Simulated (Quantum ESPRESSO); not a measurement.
pw.x input (Quantum ESPRESSO 7.5; PBE, PseudoDojo stringent norm-conserving files, scalar-relativistic):

```
&CONTROL
  calculation = 'scf'
  pseudo_dir = './pseudo'
  outdir = './out'
  tprnfor = .true.
  tstress = .true.
/
&SYSTEM
  ibrav = 0
  nat = 4
  ntyp = 3
  ecutwfc = 114.0
  ecutrho = 456.0
  occupations = 'smearing'
  smearing = 'fd'
  degauss = 0.002
  nbnd = 21
/
&ELECTRONS
  conv_thr = 4e-10
/
ATOMIC_SPECIES
N 14.0070 N.upf
Al 26.9815 Al.upf
Ga 69.7230 Ga.upf
CELL_PARAMETERS angstrom
  3.142973914000   0.000000000000   0.000000000000
  0.000000000000   3.142973914000   0.000000000000
  0.000000000000   0.000000000000   4.423892966000
ATOMIC_POSITIONS crystal
N   0.500000000000   0.000000000000   0.739552870700
N   0.000000000000   0.500000000000   0.260447129300
Al   0.500000000000   0.500000000000   0.500000000000
Ga   0.000000000000   0.000000000000   0.000000000000
K_POINTS automatic
8 8 6 0 0 0
```

End of the output:

```

[...]
     the Fermi energy is    11.4240 ev
!    total energy              =    -543.05804799 Ry
     estimated scf accuracy    <          2.0E-10 Ry
     smearing contrib. (-TS)   =      -0.00000000 Ry
     internal energy E=F+TS    =    -543.05804799 Ry
     The total energy is F=E-TS. E is the sum of the following terms:
     one-electron contribution =    -466.19714363 Ry
     hartree contribution      =     243.09663402 Ry
     xc contribution           =     -66.44901608 Ry
     ewald contribution        =    -253.50852230 Ry
     convergence has been achieved in  10 iterations
     Forces acting on atoms (cartesian axes, Ry/au):
     atom    1 type  1   force =     0.00000000    0.00000000   -0.00490591
     atom    2 type  1   force =     0.00000000    0.00000000    0.00490591
     atom    3 type  2   force =     0.00000000    0.00000000    0.00000000
     atom    4 type  3   force =     0.00000000    0.00000000    0.00000000
     Total force =     0.006938     Total SCF correction =     0.000026
     Computing stress (Cartesian axis) and pressure
          total   stress  (Ry/bohr**3)                   (kbar)     P=       44.26
   0.00029754   0.00000000   0.00000000           43.77        0.00        0.00
   0.00000000   0.00029754   0.00000000            0.00       43.77        0.00
   0.00000000   0.00000000   0.00030746            0.00        0.00       45.23
```
In a gapped system the printed Fermi energy is only some level inside the gap.

Spin-orbit coupling is not included.

Geometry relaxed with PBEsol.
